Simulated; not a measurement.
Si₃N₄ in space group I-43d (No. 220; N on 16c, Si on 12b) under volume change, r²SCAN in a plane-wave PAW code, shape and atoms relaxed at each volume.

```tsv
V (Å³/atom)	E − E(relaxed) (meV/atom)	P (GPa)	gap on the k-mesh (eV)
8.691	76.3	30.39	4.91
8.977	32.4	18.93	4.89
9.264	7.8	8.84	4.85
9.551	0.0	0.02	4.75
9.837	7.0	-7.66	4.62
10.124	26.8	-14.33	4.48
10.410	57.7	-20.11	4.35
```

Problem. What does a third-order Birch–Murnaghan fit give for V₀, B₀ and B′?

Solution. V₀ = 9.55 Å³/atom, B₀ = 273 GPa, B′ = 3.5.

Problem. How does the gap respond to pressure, roughly averaged over the whole range of volumes?

Solution. dE_g/d ln V ≈ -3.3 eV, so dE_g/dP = −(dE_g/d ln V)/B₀ ≈ 12 meV/GPa (for the gap sampled on this mesh). The response isn't constant: the gap changes faster with volume on expansion and levels off under strong compression.

The workflow started from an entry of the Crystallography Open Database (COD), which files this formula under 4 space groups. It is neither the phase usual at ambient conditions (space group No. 176) nor the known cubic high-pressure phase, which is a spinel. The r²SCAN relaxation kept the symmetry of its start; whether a distortion lowers the energy is not shown.

Potentials: the later of the program's two PAW sets.
